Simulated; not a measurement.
Here is the system:

MgAl2O4:
```
MgAl2O4
1.0
    0.00000     4.05254     4.05254
    4.05254     0.00000     4.05254
    4.05254     4.05254     0.00000
Mg Al O
2 4 8
Direct
  0.75000   0.75000   0.75000
  0.50000   0.50000   0.50000
  0.62500   0.12500   0.12500
  0.12500   0.12500   0.62500
  0.12500   0.62500   0.12500
  0.12500   0.12500   0.12500
  0.36145   0.36145   0.36145
  0.33435   0.88855   0.88855
  0.36145   0.36145   0.91565
  0.88855   0.33435   0.88855
  0.91565   0.36145   0.36145
  0.88855   0.88855   0.88855
  0.36145   0.91565   0.36145
  0.88855   0.88855   0.33435
```

This is the PBEsol-relaxed structure.

All from PBEsol (plane waves, PAW), unless another level is named. Predict the vibrational entropy at 300 K.

12.0 J/(K·mol of atoms).

What about the bulk modulus (Birch–Murnaghan fit)?

190 GPa.

Space group Fd-3m (spinel). The cell was relaxed with PBEsol under the symmetry of its start; phonons on a q-mesh show no instability.

Potentials: the earlier of the program's two PAW sets. The files were generated under PBE; for other functionals the program regenerates the frozen cores, and for LDA and PBEsol the local potential too.
